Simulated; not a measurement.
# What relativity does to CsI

```
Cs I
1.0
     0.00000    3.92731    3.92731
     3.92731    0.00000    3.92731
     3.92731    3.92731    0.00000
Cs I
1 1
Direct
  0.00000 0.00000 0.00000
  0.50000 0.50000 0.50000
```

The cell comes from a relaxation on PAW files under the same functional, begun from a database entry that needn't be the ground state.

All-electron LAPW under PBE, with a Γ-centred 7×7×7 k mesh, Fermi–Dirac smearing of 0.02 eV, no spin polarisation. The basis error target is 0.5 meV/atom. The same cell is solved at each level of relativity (Schrödinger's equation, the scalar-relativistic one, Dirac's), and each level may then relax the cell.

The elements are taken as Cs bcc, I solid I2, each relaxed on PAW files under the same functional and computed by the same method as the compound; zero-point and thermal terms are left out. PBE lacks dispersion, which leaves layered or molecular solids underbound, be they references or the compound itself. Formation energies keep the scalar-relativistic cells of compound and elements, so at the other levels neither side is at rest.

```tsv
level	P at the cell (GPa)	gap (eV)	ΔE(formation) at the fixed cells (eV/atom)	relaxed V (Å³/atom)
scalar-relativistic	0.00	3.87	-1.571	60.57
non-relativistic	?	?	-1.659	62.07
with spin–orbit coupling	0.00	3.56	-1.557	–
```

What belongs in the row "non-relativistic", column "P at the cell (GPa)"?

0.22.

Fill in "gap (eV)" for the row "non-relativistic".

4.40.

Does scalar relativity shrink or swell this crystal?

It shrinks it by 2.4 % in volume against the non-relativistic cell.

Time and hardware: 6 timed runs behind this (inputs of 2 atoms) took 7.4 to 70 s of wall time each (median 12 s), on 2 threads of Arm Neoverse N1. Launch command: `dft run input.yaml --threads 2 --pin off --max-ram 5120MiB --backend cpu --events-out ev --progress --plain --runs-dir out`. The hosts were shared with other jobs. The program was a development build.
